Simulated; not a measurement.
Input:

Si$_{2}$BSb:
```cif
data_B3Sb3Si6
_chemical_formula_sum 'B3 Sb3 Si6'
_space_group_name_H-M_alt 'R3m :H'
_space_group_IT_number 160
_space_group_name_Hall 'R 3 -2"'
_cell_length_a 3.67190
_cell_length_b 3.67190
_cell_length_c 19.20318
_cell_angle_alpha 90.000
_cell_angle_beta 90.000
_cell_angle_gamma 120.000
loop_
_atom_site_label
_atom_site_type_symbol
_atom_site_symmetry_multiplicity
_atom_site_Wyckoff_symbol
_atom_site_fract_x
_atom_site_fract_y
_atom_site_fract_z
_atom_site_occupancy
B1 B 3 a 0.00000 0.00000 0.98941 1
Sb1 Sb 3 a 0.00000 0.00000 0.10998 1
Si1 Si 3 a 0.00000 0.00000 0.51379 1
Si2 Si 3 a 0.00000 0.00000 0.63685 1
```
(The calculation used a cell of 4 atoms; values per cell refer to that cell.)

This is the PBEsol-relaxed structure.

Question: All from the unnamed program at the PBEsol level (PAW), unless another level is named. Predict the bulk modulus (Birch–Murnaghan fit).

Answer: 80.6 GPa.

Question: And the highest zone-centre frequency?

Answer: 575 cm⁻¹.

The start of the workflow was typed in or built on a structure type; neither database checked (COD, Materials Project) lists it. Whether it is the stable phase at ambient conditions was not checked. Symmetry was held in the PBEsol relaxation; its stability against distortions is not shown here. The volume moved by 18 % from the start of the relaxation. Its formation energy is positive at this level, so the cell may be metastable or incomplete. As this level gives no gap, phonon frequencies hold no LO–TO term and depend on the k-mesh and smearing (Fermi–Dirac, 0.1 eV here). Scalar-relativistic: spin–orbit coupling is off unless named, which matters more the heavier the elements.

Potentials: the earlier of the program's two PAW sets. The files were generated under PBE; for other functionals the program regenerates the frozen cores, and for LDA and PBEsol the local potential too.
